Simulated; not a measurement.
Problem. Each is relaxed and computed with PBEsol in a plane-wave PAW code. Which is the only metal?
A. CaSnS3, R-3 (Ca on 6c, Sn on 6c, S on 18f)
B. SnGe, P-6m2 (Sn on 1a, Ge on 1f)
C. Cd2SnO4, Pbam (Cd on 4h, Sn on 2a, O on 4g, O on 4h)
D. Ge3N4, P6_3/m (Ge on 6h, N on 6h, N on 2c)

Solution. B, SnGe, P-6m2 (Sn on 1a, Ge on 1f). SnGe: metal; Ge3N4: gap 2.09 eV (direct); CaSnS3: gap 1.72 eV (indirect); Cd2SnO4: gap 0.48 eV. Constructed cells (a structure type filled with these elements, in neither database checked): SnGe, P-6m2 (Sn on 1a, Ge on 1f). Standing as an ambient phase not checked: CaSnS3, R-3 (Ca on 6c, Sn on 6c, S on 18f); Cd2SnO4, Pbam (Cd on 4h, Sn on 2a, O on 4g, O on 4h). All cells were relaxed under the symmetry of their starts (and spin orders); stability against distortions was not tested throughout. Scalar-relativistic: spin–orbit coupling is off unless named, which matters more the heavier the elements.

Potentials: the later of the program's two PAW sets.
